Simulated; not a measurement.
ZnO (rock salt, Fm-3m) at seven volumes, DFT-HSE06 with PAW potentials, scaled uniformly. One row is withheld.

```csv
V (Å³/atom),P (GPa),gap on the k-mesh (eV)
8.882,21.92,3.29
9.174,13.40,3.09
9.467,6.18,2.89
9.760,0.03,2.71
10.053,-5.18,2.54
10.346,-9.62,2.38
10.638,?,?
```

Problem. Fit the shown pressures and predict the withheld one.

Solution. P = (3/2)B₀(x^(7/2) − x^(5/2))[1 + (3/4)(B′ − 4)(x − 1)] with x = (V₀/V)^(2/3). Least squares on the six rows gives V₀ = 9.762 Å³/atom, B₀ = 188 GPa, B′ = 4.43. At V = 10.638, x = 0.9443 and P = -13.36 GPa. The run itself gave -13.38 GPa.

Problem. Do the same for the gap.

Solution. A parabola in y = ln(V/V₀) gives E_g = 2.71 + (-5.9)y + (3)y² eV; at y = 0.0859 that is 2.23 eV. The run gave 2.22 eV.

This is a known high-pressure phase of the composition, computed here without thermal motion. The cell at 9.760 Å³/atom was relaxed to about zero pressure with HSE06 under the symmetry of its start, and the others are scaled from it; its stability against distortions is not shown here.

Potentials: the later of the program's two PAW sets.
